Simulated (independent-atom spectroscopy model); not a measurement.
## Angle-resolved photoemission from 1.6 nm V on InP

Simulated: angle-resolved photoelectron peak ratio of a uniform film on a substrate, with effective attenuation lengths from TPP-2M inelastic mean free paths (nominal band gaps) corrected for elastic scattering by the single-scattering albedo, Dirac-Hartree-Slater cross sections, magic-angle geometry in the dipole approximation. Angles are from the surface normal. Film V (5.64 g/cm³) on InP (4.81 g/cm³), photon energy 1486.7 eV, peaks V 2p3/2 (film) and In 3d5/2 (substrate).

Attenuation lengths: 1.54 nm for the film peak in the film, 1.63 nm for the substrate peak in the film and 1.98 nm in the substrate.

The ratio is R = R∞·[1 − exp(−d/(L_f cos θ))]/exp(−d/(L_s cos θ)), with L_f and L_s the first two lengths and R∞ = 1.235 the ratio of the bulk signals, which holds the third.

```
emission angle (°)  film/substrate ratio
                 0                  2.13
                10                  2.18
                20                  2.35
                30                  2.68
                40                  3.31
                45                  3.82
                50                  4.56
                55                  5.73
```
